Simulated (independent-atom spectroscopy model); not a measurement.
## X-ray reflectivity of ZnO / InP

Model calculation of the specular X-ray reflectivity by Parratt recursion with Névot-Croce roughness and Henke factors; no beam divergence or background; θ is the grazing angle of incidence, not 2θ. Photon energy 17479.3 eV; layers from the top.

```csv
layer,density (g/cm³),thickness (nm),roughness of its top (nm)
ZnO,4.82,15.5,0.55
InP,4.81,substrate,0.13
```

(θ (°), log₁₀ R): (0.080, -0.02), (0.110, -0.04), (0.140, -0.27), (0.170, -1.04), (0.200, -1.64), (0.230, -1.84), (0.260, -2.12), (0.290, -2.48), (0.320, -2.68), (0.350, -2.76), (0.380, -2.96), (0.410, -3.26), (0.440, -3.40), (0.470, -3.43), (0.500, -3.58), (0.530, -3.86), (0.560, -4.02), (0.590, -4.01), (0.620, -4.11), (0.650, -4.37), (0.680, -4.60), (0.710, -4.57), (0.740, -4.59), (0.770, -4.83), (0.800, -5.16), (0.830, -5.14), (0.860, -5.07), (0.890, -5.25), (0.920, -5.67), (0.950, -5.76), (0.980, -5.57), (1.010, -5.66), (1.040, -6.10), (1.070, -6.48), (1.100, -6.12), (1.130, -6.06), (1.160, -6.43), (1.190, -7.32), (1.220, -6.76), (1.250, -6.49), (1.280, -6.71), (1.310, -7.68), (1.340, -7.55), (1.370, -6.95), (1.400, -6.99), (1.430, -7.58), (1.460, -8.36), (1.490, -7.42), (1.520, -7.29), (1.550, -7.60), (1.580, -8.20), (1.610, -7.83), (1.640, -7.60), (1.670, -7.73), (1.700, -8.07), (1.730, -8.08), (1.760, -7.88), (1.790, -7.90), (1.820, -8.09), (1.850, -8.19)

The reflectivity stays below one half from 0.17° on. Away from its ends the grid shows 9 minima deeper than 0.02 in log₁₀ R, and log₁₀ R is -8.2 at 1.85°.
